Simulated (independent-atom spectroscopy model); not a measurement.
Microprobe k-ratios of P₃N₅

Material: P₃N₅, density 2.771 g/cm³ (from a cell in the Crystallography Open Database). Simulated microprobe data: single-scattering Monte Carlo (8000 tracks, Dirac elastic cross sections, Joy-Luo stopping), k-ratios against notional pure-element standards, absorption on the way out, no fluorescence or Coster-Kronig feeding. H to Be give no line. Absorption of lines under 1 keV comes from tables that are poor there, so their k-ratios are uncertain by tens of per cent; lines near an edge of the matrix are ill-defined too.

Input settings:

```yaml
task: "epma"
elements: ["P", "N"]
counts: [3, 5]
density: 2.771   # g/cm^3
beam_energy: 25.0   # keV
take_off_angle: 40   # deg
```

Beam 25 keV at normal incidence, take-off angle 40°.

```csv
line,mass share (%),k-ratio,k / mass fraction,escaping fraction,mean depth (nm)
P Kα,57.0,0.508,0.89,0.77,1700
N Kα,43.0,0.0645,0.15,0.04,1900
```

Run: 1.0 s of CPU time on 1 thread of Intel(R) Xeon(R) Processor @ 2.60GHz (shared host), peak memory 0.87 GiB. The time includes the standards where they had not yet been cached.
